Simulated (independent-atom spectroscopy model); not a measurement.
X-ray reflectivity of Sc / MoSe₂ / Au / Si

Simulated: specular X-ray reflectivity by Parratt recursion with Névot-Croce roughness and Henke factors; no beam divergence or background; θ is the grazing angle of incidence, not 2θ. Photon energy 10000 eV; layers from the top.

```tsv
layer	density (g/cm³)	thickness (nm)	roughness of its top (nm)
Sc	2.71	10.5	0.68
MoSe₂	6	13.9	0.91
Au	18.49	5.02	0.99
Si	2.33	substrate	0.87
```

```
θ (°)  log₁₀ R
 0.08    -0.02
 0.11    -0.03
 0.14    -0.04
 0.17    -0.06
  0.2    -0.09
 0.23    -0.16
 0.26    -0.28
 0.29    -0.28
 0.32    -0.40
 0.35    -0.56
 0.38    -0.40
 0.41    -0.46
 0.44    -0.70
 0.47    -0.88
  0.5    -0.92
 0.53    -1.07
 0.56    -1.28
 0.59    -1.39
 0.62    -1.56
 0.65    -1.99
 0.68    -2.49
 0.71    -2.42
 0.74    -2.50
 0.77    -3.05
  0.8    -4.92
 0.83    -3.85
 0.86    -3.99
 0.89    -3.76
 0.92    -3.35
 0.95    -3.40
 0.98    -3.83
 1.01    -3.74
 1.04    -3.40
 1.07    -3.41
  1.1    -3.73
 1.13    -4.07
 1.16    -3.97
 1.19    -4.00
 1.22    -4.35
 1.25    -4.65
```

The reflectivity stays below one half from 0.32° on. Away from its ends the grid shows 6 minima deeper than 0.02 in log₁₀ R, and log₁₀ R is -4.6 at 1.25°.
